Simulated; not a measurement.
## CmSe2 in the fluorite structure

The computed numbers are results of PBE, scalar-relativistic (collinear spin) in a plane-wave PAW code at 420 eV, Γ-centred 8×8×8 mesh, 0.05 eV Gaussian smearing. The datasets are the program's generated set soft_2.

```
Cm Se
1.0
     0.00000    3.45208    3.45208
     3.45208    0.00000    3.45208
     3.45208    3.45208    0.00000
Cm Se
1 2
Direct
  0.00000 0.00000 0.00000
  0.25000 0.25000 0.25000
  0.75000 0.75000 0.75000
```

This is a trial structure; measured cells of the compound in the Crystallography Open Database are in space group P4/nmm.

Magnetic state: ferromagnetic, site spin moments Cm 6.52; Se -0.29 μB.

The run above is the reference. The same cell was run again with other input settings; several of them aren't fit for production, so the rows show the settings' effect and aren't properties of the material.

| keys changed | outcome | ΔE (meV/atom) | P (GPa) | gap on the mesh (eV) | cell moment (μB) | largest force component (eV/Å) | SCF iterations | rough core-seconds | new warnings |
| --- | --- | --- | --- | --- | --- | --- | --- | --- | --- |
| none (reference) | converged | 0.0 | 0.0 | metal | 6.03 | 0.000 | – | – | – |
| scf.mixing.algorithm: "anderson"; scf.mixing.beta: 0.3; scf.mixing.ndim: 8; scf.n_extra_bands: 32; basis.ecutwfc: 420 → "250 eV" | converged | 1094.0 | 0.4 | metal | 6.00 | 0.000 | 19 | 15 | cutoff below recommended; given moment on shells; stability check not made |
| kpoints.mp_grid.grid: [8, 8, 8] → [12, 12, 12]; scf.mixing.preconditioner: "kerker" | converged | 1.6 | 0.0 | metal | 6.06 | 0.000 | 14 | 40 | given moment on shells |
| scf.occupations.width: 0.05 → null; scf.occupations.method: "gaussian" → "tetrahedron"; kpoints.mp_grid.grid: [8, 8, 8] → [10, 10, 10] | converged | 1.9 | 0.0 | metal | 6.02 | 0.000 | 20 | 40 | band table not solved further; stability check not made; tetrahedron derivatives may miss energy slope |
| basis.ecutwfc: 420 → "44.1 Ry" | converged | -2.0 | 0.0 | metal | 6.03 | 0.000 | 15 | 23 | given moment on shells |
| hamiltonian.pseudopotentials: {"kind": "paw", "source": "jth"}; magnetization: {"spin_polarized": true} → {"noncollinear": true, "spin_orbit": true}; scf.n_extra_bands: 1 | refused | – | – | – | – | – | 0 | 0.1 | – |
| scf.algorithm: "direct_min"; scf.mixing.algorithm: "broyden"; scf.mixing.beta: 0.2 | converged | 0.0 | 0.0 | metal | 6.03 | 0.000 | 10 | 90 | given moment on shells |

ΔE is the energy with the smearing extrapolated to zero. It is left out where the change alters the Hamiltonian or the spin treatment. The varied runs start from atomic densities (corrected by the program's trained start where that serves), with the default search for lower states unless a row changes it, while the reference went on from a saved state, so a magnet may end in another state whatever the setting.

- Message for «hamiltonian.pseudopotentials: {"kind": "paw", "source": "jth"}; magnetization: {"spin_polarized": true} → {"noncollinear": true, "spin_orbit": true}; scf.n_extra_bands: 1»: inconsistent input (magnetization.spin_orbit, hamiltonian.pseudopotentials.kind): true requires a fully-relativistic hamiltonian.pseudopotentials.kind (nc_fr or paw_fr), or kind: all_electron without datasets and paw, which then solves Dirac's equation on LAPW.

Question: What happens with these changes: scf.occupations.width: 0.05 → null; scf.occupations.method: "gaussian" → "tetrahedron"; basis.xc_grid: 1?

Answer: outcome converged, ΔE (meV/atom) 1.9, P (GPa) 0.0, gap on the mesh (eV) metal, cell moment (μB) 6.00, largest force component (eV/Å) 0.000, SCF iterations 18, rough core-seconds 18, new warnings band table not solved further; stability check not made; tetrahedron derivatives may miss energy slope.

Question: What happens with these changes: kpoints.mp_grid.grid: [8, 8, 8] → [3, 3, 3]?

Answer: outcome converged, ΔE (meV/atom) 2.2, P (GPa) 0.4, gap on the mesh (eV) metal, cell moment (μB) 6.00, largest force component (eV/Å) 0.000, SCF iterations 14, rough core-seconds 4, new warnings given moment on shells.

1 further run (cut off, refused for memory, with changed atoms or starts, or in doubt) is left out.

Of the reference: Without a U the 5f levels of Cm lie too near the Fermi level, so their share of the states there, and what hangs on it, is overstated. For elements this heavy, spin–orbit coupling would shift levels and gaps; it isn't included here. Site moments are of spin, integrated over atomic spheres.

Hardware for the timed runs behind this: 2 threads of Arm Neoverse V1. The hosts were shared with other jobs. The program was a development build.
